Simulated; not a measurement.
**Question.** YAs (rock salt, Fm-3m) is relaxed with plane-wave PAW r²SCAN. What lattice parameters of the conventional cell result?

**Answer.** a = 5.825 Å.

**Question.** Is it a metal or does it have a gap at this level?

**Answer.** No gap at this level.

The workflow started from a Materials Project entry (that database holds measured and hypothetical structures alike); the Crystallography Open Database files this formula in space group No. 225, but the cells were not matched. Its standing as an ambient phase is unchecked. Symmetry was held in the r²SCAN relaxation; its stability against distortions is not shown here. No spin polarisation was allowed. Scalar-relativistic: spin–orbit coupling is off unless named, which matters more the heavier the elements.

Potentials: the later of the program's two PAW sets.
